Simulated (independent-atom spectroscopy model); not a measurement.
**Data sheet for KCo₂As₂ from an independent-atom model**

Density 5.341 g/cm³ (from a DFT-relaxed cell); formula mass 307 g/mol; mass fractions K 12.7 %, Co 38.4 %, As 48.8 %.

**Electron mean free paths.** Computed with TPP-2M (inelastic) and free-atom Dirac partial waves (elastic, transport); the effective attenuation length for overlayers is L = λ(1 − 0.738 ω) with albedo ω = λ/(λ + λ_tr). The TPP-2M gap parameter is set to 0, which shortens the paths if the solid is an insulator. Both formulas are extrapolated above 2 keV.

TPP-2M valence count per formula unit: 29; free-electron plasmon energy 20.5 eV.

| energy (eV) | inelastic λ (nm) | elastic (nm) | transport (nm) | albedo | attenuation length (nm) |
| --- | --- | --- | --- | --- | --- |
| 200 | 0.670 | 0.467 | 1.18 | 0.362 | 0.491 |
| 300 | 0.849 | 0.561 | 1.60 | 0.346 | 0.632 |
| 500 | 1.19 | 0.729 | 2.66 | 0.309 | 0.919 |
| 787 | 1.65 | 0.934 | 4.54 | 0.267 | 1.33 |
| 1200 | 2.27 | 1.19 | 7.83 | 0.225 | 1.89 |
| 1750 | 3.05 | 1.49 | 13.1 | 0.188 | 2.63 |
| 2000 | 3.39 | 1.61 | 15.9 | 0.176 | 2.95 |
| 3000 | 4.70 | 2.08 | 28.7 | 0.141 | 4.22 |

**Photoelectron survey.** Simulated without chemical shifts from Dirac-Slater cross sections, dipole angular factors and TPP-2M paths; analyser transmission is flat. The TPP-2M gap parameter is set to 0, which shortens the paths if the solid is an insulator. At this photon energy non-dipole terms are ignored and TPP-2M is extrapolated. Listed are full shells bound by more than 14 eV, with kinetic energy above 150 eV and area above 1 % of the strongest (a doublet is listed only if both partners pass the cuts on binding and kinetic energy, and then whole if its stronger partner passes 1 %); Auger lines and the 2s levels of N, O and F are left out, and shallow levels are bands in real solids.

Conditions: photon energy 9251.7 eV, 45° between source and analyser.

| binding energy (eV) | assignment | relative intensity |
| --- | --- | --- |
| 58.9 | Co 3p3/2 | 2.1 |
| 59.9 | Co 3p1/2 | 1.1 |
| 101.0 | Co 3s | 4.5 |
| 141.2 | As 3p3/2 | 6.0 |
| 146.2 | As 3p1/2 | 3.3 |
| 204.7 | As 3s | 8.9 |
| 294.6 | K 2p3/2 | 1.1 |
| 297.3 | K 2p1/2 | 0.57 |
| 378.6 | K 2s | 4.3 |
| 778.1 | Co 2p3/2 | 14.7 |
| 793.2 | Co 2p1/2 | 8.0 |
| 925.1 | Co 2s | 28.7 |
| 1323.6 | As 2p3/2 | 38.6 |
| 1359.1 | As 2p1/2 | 21.3 |
| 1527.0 | As 2s | 50.5 |
| 3608.4 | K 1s | 42.8 |
| 7709.0 | Co 1s | 100.0 |

**Electron-excited X-ray lines.** Calculated thin-foil intensities (RBEB ionisation, xraylib yields and rates) for an ideal detector. Only a fixed set of main lines is modelled (Kα, Kβ; from Sc Lℓ, Lη, Lα, Lβ1-4,6,15, Lγ1-3; from Gd Mα and Mβ, which are rough), and Siegbahn partners within 80 eV are merged at their weighted mean. Lines under 0.5 % are left out.

Conditions: 200 keV beam, spectrum up to 40 keV.

| energy (keV) | assignment | relative intensity |
| --- | --- | --- |
| 0.678 | Co Lℓ | 7.3 |
| 0.693 | Co Lη | 1.9 |
| 0.776 | Co Lα1,2 | 83.1 |
| 0.791 | Co Lβ1 | 23.8 |
| 0.866 | Co Lβ3,4 | 4.6 |
| 1.120 | As Lℓ | 4.6 |
| 1.155 | As Lη | 1.7 |
| 1.282 | As Lα1,2 | 98.6 |
| 1.317 | As Lβ1 | 41.7 |
| 1.384 | As Lβ3,4 | 5.8 |
| 3.313 | K Kα1,2 | 49.7 |
| 3.590 | K Kβ1,3 | 5.8 |
| 6.925 | Co Kα1,2 | 100.0 |
| 7.649 | Co Kβ1,3 | 13.5 |
| 10.532 | As Kα1,2 | 80.8 |
| 11.724 | As Kβ1,3 | 11.8 |

**Core-loss edges.** Calculated core-loss signals from Born partial cross sections, each subshell integrated from its own tabulated edge; fine structure, white lines and giant resonances are missing. Listed are K, p, d and f edges from 35 to 3200 eV; where a pair is split by more than 0.35 of the window only the lower edge is given, and overlap of windows is ignored.

Conditions: 300 keV beam, collection semi-angle 50 mrad, window 50 eV.

| edge (eV) | assignment | relative intensity | cross section (b) |
| --- | --- | --- | --- |
| 42 | As M4,5 | 100.0 | 84200 |
| 59 | Co M2,3 | 23.5 | 19800 |
| 141 | As M2,3 | 7.2 | 6030 |
| 295 | K L2,3 | 7.8 | 13200 |
| 778 | Co L2,3 | 1.7 | 1430 |
| 1324 | As L3 | 0.35 | 297 |
